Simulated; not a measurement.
A run. Input:

Input:
```yaml
crystal:
  lattice:
    - [0.0, 2.4154535659, 2.4154535659]
    - [2.4154535659, 0.0, 2.4154535659]
    - [2.4154535659, 2.4154535659, 0.0]
  atoms:
    - { symbol: Ca, position: [0.0, 0.0, 0.0] }
    - { symbol: O, position: [0.5, 0.5, 0.5] }
kpoints:
  mp_grid: { grid: [10, 10, 10] }
  band_path:
    path:
      - [[0.0, 0.0, 0.0], [0.5, 0.0, 0.5], [0.625, 0.25, 0.625]]  # Γ-X-U
      - [[0.375, 0.375, 0.75], [0.0, 0.0, 0.0], [0.5, 0.5, 0.5], [0.5, 0.25, 0.75], [0.5, 0.0, 0.5]]  # K-Γ-L-W-X
      - [VBM, CBM]
    npoints: 18
basis: { xc_grid: 2 }
hamiltonian:
  xc: pbe
  pseudopotentials: { kind: paw }
scf:
  n_extra_bands: 8
  convergence: { dr2_threshold: 0.0000000001 }
  occupations: { method: fixed }
checkpoint: { write: static.run }
output:
  forces: true
  stress: true
  eigenvalues: true
  cutoff_correction: 700 eV
  dos:
    e_range: [-15.0, 12.0]
    de: 0.05
    nscf_kmesh: { grid: [15, 15, 15] }
    projected: { site_lists: { cell: [Ca, O] } }
```

Output (shortened):

```
Pseudopotential: Ca, paw, valence charge 10
Pseudopotential: O, paw, valence charge 6
Functional definition: PBE
Crystal: 2 atoms, lattice volume = 28.186 Å³
Basis set: ecut = 420 eV, 537 PW (Γ), exchange–correlation on 48×48×48 points (8 copies of the dense FFT grid, shifted against one another)
Bands: 16, of which v1, the nominal top of the filled ones, is band 8 counted from 1 (7 counted from 0)
Symmetry: 48 space group operations
Space group: Fm-3m (ITA 225), of the structure as read, at distance tolerance 3.0e-5 Å
k-points: 47 of 1000
SCF iter   1: F=—  HF=-2387.722748 eV  |F-HF|=—  |Δ(HF+E_count)|=         —  Δρ=7.99e-4  dr2=1.24e-4  ethr=1.77e-3  ⟨swp⟩=4.9  Hψ=3972  notcnv=0  defer=139
preconditioner: auto → none
SCF iter   2: F=—  HF=-2387.722863 eV  |F-HF|=—  |Δ(HF+E_count)|=   1.14e-4  Δρ=1.34e-3  dr2=4.97e-4  ethr=7.75e-7  ⟨swp⟩=2.1  Hψ=1598  notcnv=0  defer=274
SCF iter   3: F=—  HF=-2387.722782 eV  |F-HF|=—  |Δ(HF+E_count)|=   8.11e-5  Δρ=4.72e-4  dr2=6.39e-5  ethr=7.75e-7  ⟨swp⟩=2.0  Hψ=856  notcnv=0  defer=173
SCF iter   4: F=—  HF=-2387.722840 eV  |F-HF|=—  |Δ(HF+E_count)|=   5.86e-5  Δρ=2.70e-4  dr2=2.01e-5  ethr=4.00e-7  ⟨swp⟩=2.0  Hψ=897  notcnv=0  defer=142
SCF iter   5: F=—  HF=-2387.722837 eV  |F-HF|=—  |Δ(HF+E_count)|=   3.80e-6  Δρ=1.39e-4  dr2=5.62e-6  ethr=1.26e-7  ⟨swp⟩=1.0  Hψ=652  notcnv=0  defer=100
SCF iter   6: F=—  HF=-2387.722837 eV  |F-HF|=—  |Δ(HF+E_count)|=   3.89e-9  Δρ=6.04e-5  dr2=1.08e-6  ethr=3.51e-8  ⟨swp⟩=1.0  Hψ=652  notcnv=0  defer=100
SCF iter   7: F=—  HF=-2387.722836 eV  |F-HF|=—  |Δ(HF+E_count)|=   6.07e-7  Δρ=2.12e-5  dr2=1.35e-7  ethr=6.75e-9  ⟨swp⟩=1.3  Hψ=680  notcnv=0  defer=100
SCF iter   8: F=—  HF=-2387.722836 eV  |F-HF|=—  |Δ(HF+E_count)|=   2.68e-8  Δρ=6.46e-6  dr2=1.26e-8  ethr=8.44e-10  ⟨swp⟩=1.4  Hψ=696  notcnv=0  defer=100
SCF iter  10: F=-2387.722836 eV  HF=-2387.722836 eV  |F-HF|=9.09e-13  |Δ(HF+E_count)|=  4.87e-11  Δρ=1.69e-8  dr2=5.72e-14  ethr=1.00e-12  ⟨swp⟩=9.6  Hψ=4228  notcnv=0
SCF 1 converged in 10 iterations: F = -2387.722836 eV  dr2 = 5.72e-14
NSCF: frozen V_eff on 16 k-points
NSCF: frozen V_eff on 16 k-points
NSCF: frozen V_eff on 16 k-points
NSCF: frozen V_eff on 6 k-points
NSCF: frozen V_eff on 5 k-points
NSCF: frozen V_eff on 5 k-points
NSCF: frozen V_eff on 5 k-points
NSCF: frozen V_eff on 3 k-points
NSCF: frozen V_eff on 129 k-points
NSCF: frozen V_eff on 120 k-points
SCF converged after 10 iterations
Free energy (F): -2387.722836 eV
Harris-Foulkes:  -2387.722836 eV  (|F-HF|=9.09e-13)
Internal energy: -2387.722836 eV  (E = F + TS)
E sigma→0 (E₀):  -2387.722836 eV
Estimated correction to a cutoff of 700 eV: -0.005657 eV
Fermi energy:    7.527379 eV
--- Per-component energies (eV) ---
  E_band       = -103.972079
  E_kinetic    = 455.685012
  E_local      = -899.547291  (includes V_loc(G=0)·N_el)
  E_nonlocal   = 111.440220
  E_hartree    = 298.312270
  E_xc         = -213.169620
  E_vxc        = -268.183366  (∫ρ·V_xc dr)
  E_paw        = -1016.248579  (= ΣΔE_a)
  E_vpaw       = -99.993578  (= ΣTr[D̂ρ^β])
  E_aug_tail   = 0.002388  (compensation charges beyond the density's cutoff)
  E_ewald      = -1124.197236
  E_smearing   =  0.000000  (= −TS)
  E_closure    =  0.000000  (closes the sum)
  Σ components = -2387.722836   (vs F -2387.722836, Δ=0.00e0)
  [band-id]    e_kinetic+e_local+e_nonlocal+2·e_hartree+e_vxc+e_vpaw+e_augmentation_tail = -103.972074   (vs E_band -103.972079, Δ=5.28e-6)
--- Forces (eV/Å), atoms counted from 1 ---
  atom   1  Ca     0.00000000     0.00000000     0.00000000
  atom   2  O      0.00000000     0.00000000     0.00000000
  max |Σ_I F_I| component: 0.0 eV/Å
--- Stress (GPa, compression-positive) ---
       -0.005024       0.000000       0.000000
        0.000000      -0.005024       0.000000
        0.000000       0.000000      -0.005024
  P = ⅓ Tr σ = -0.0050 GPa (-0.050 kbar)
--- Band table (eV; the first three rows and the last of 47) ---
  k-point 0: bands = ["-30.1751", "-10.9509", "-10.9509", "-10.9509", "-7.9601", "7.5274", "7.5274", "7.5274", "12.1345", "13.7265", "13.7265", "13.7265", "15.2005", "15.2005", "22.4309", "29.7297"]
  k-point 1: bands = ["-30.1661", "-11.0798", "-10.9558", "-10.9558", "-7.8245", "7.1717", "7.3936", "7.3936", "12.5896", "13.6918", "13.8933", "13.8933", "15.4334", "15.4334", "22.8214", "29.0171"]
  k-point 2: bands = ["-30.1424", "-11.3764", "-10.9687", "-10.9687", "-7.5094", "6.4138", "7.0713", "7.0713", "13.5544", "13.7841", "14.3538", "14.3538", "16.0382", "16.0382", "23.3843", "28.0627"]
  k-point 46: bands = ["-30.0503", "-11.3988", "-11.3307", "-11.2898", "-7.4011", "6.3507", "6.3681", "6.6132", "13.0226", "14.6025", "15.7941", "16.9646", "17.2886", "20.7582", "21.1492", "22.2848"]
```

Cost: around 4 core-seconds (rough) on shared cores.

The cell was relaxed with PBE under the symmetry of its start.

Potentials: the later of the program's two PAW sets.

The program is a plane-wave DFT code.
